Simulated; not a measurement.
**ThPb**

Computed with an electronic-structure code (plane waves, PAW, 420 eV cutoff): LDA, scalar-relativistic, no spin polarisation, 10×10×10 k-mesh, Gaussian smearing of 0.05 eV. The datasets are the program's generated set soft_2.

Space group I4_1/amd:1 (No. 141). a = 4.621 Å, b = 4.621 Å, c = 10.751 Å, α = 90.00°, β = 90.00°, γ = 90.00°
```csv
atom,site,symmetry,x,y,z
Th,4a,-4m2,0.0000,0.0000,0.0000
Pb,4b,-4m2,0.5000,0.5000,0.0000
```

The chain of runs began from a cell as deposited in COD, expanded in volume. The relaxation kept the space group but changed the cell's proportions, one axis by 4 % at equal volume, so the results may not describe the measured structure. The database's entry of this formula in the relaxed cell's space group, I4_1/amd, has axes of 4.545 × 4.545 × 11.288 Å and 29.15 Å³/atom (1961), the relaxed one 4.621 × 4.621 × 10.751 Å and 28.70.

The cell above was scaled in volume, and shape and atoms were relaxed at each volume within its symmetry. Energies are counted from the cell above.

```json
{"V (Å³/atom)": "27.55", "ΔE (meV/atom)": "11.0", "P (GPa)": "3.2"}
{"V (Å³/atom)": "28.13", "ΔE (meV/atom)": "2.6", "P (GPa)": "1.5"}
{"V (Å³/atom)": "28.70", "ΔE (meV/atom)": "0.0", "P (GPa)": "-0.1"}
{"V (Å³/atom)": "29.27", "ΔE (meV/atom)": "2.7", "P (GPa)": "-1.4"}
{"V (Å³/atom)": "29.85", "ΔE (meV/atom)": "10.1", "P (GPa)": "-2.7"}
```

Question: What do the points give for the equilibrium volume, the bulk modulus and its pressure derivative (third-order Birch–Murnaghan)?

Answer: V0 = 28.69 Å³/atom, B0 = 74 GPa, B0′ isn't fixed: the energies give 4.0, and a fit of the pressures differs by over 0.35.

B0·V0 = 73.5 GPa × 28.69 Å³ = 13.16 eV/atom sets the scale: near the minimum ΔE ≈ ½ B0 V0 x², with x = V/V0 − 1, and a pressure of 0.7 GPa squeezes the volume by about 1 %. At the ends of the curve: x = −4.0 % predicts 10.3 meV/atom and the run gives 11.0; x = +4.0 % predicts 10.8 meV/atom and the run gives 10.1. Compression costs more and expansion less than the parabola says, since the crystal stiffens as it shrinks; B0′ measures that.

No spin–orbit coupling, a notable omission for heavy elements. The run is a metal.

Wall time of the runs with 4 atoms in the input, where recorded: LDA fixed-volume relaxation (4 runs), 47 to 54 s each; LDA single point, 57 s. They ran on 4 threads of Arm Neoverse N1. Launch command: `dft run input.yaml --threads 4 --pin off --max-ram 4096MiB --backend cpu --events-out ev --progress --plain --runs-dir out`. Each time covers all that its run computed. The hosts were shared, and the program was a development build.
